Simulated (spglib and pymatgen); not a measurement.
Space group P2₁/m (No. 11); a = 5.1340 Å, b = 3.5989 Å, c = 9.1691 Å, α = 90.00°, β = 97.56°, γ = 90.00°

| atom | site | symmetry | x | y | z |
|---|---|---|---|---|---|
| Hf | 2e | m | 0.7144 | 0.2500 | 0.3486 |
| S | 2e | m | 0.1243 | 0.2500 | 0.8218 |
| S | 2e | m | 0.2377 | 0.2500 | 0.4481 |
| S | 2e | m | 0.4728 | 0.7500 | 0.1781 |

**Question.** What layers does a cut along (011) meet, and what is the surface unit cell?

**Answer.** Surface mesh 5.134 Å × 9.850 Å, angle 97.0°, area 50.19 Å². The stacking repeats (up to a lateral shift) every 3.346 Å. Layers (atoms within 0.1 Å grouped), per mesh:

```csv
layer,height (Å),atoms,gap to next (Å)
1,0.00,S,0.33
2,0.33,Hf,0.66
3,0.99,Hf,0.33
4,1.33,S,0.77
5,2.10,S2,0.48
6,2.58,S2,0.77
```

Coordinates from mp-9922 of the Materials Project (computed, not measured). Worked out with spglib and pymatgen to 0.01 Å.
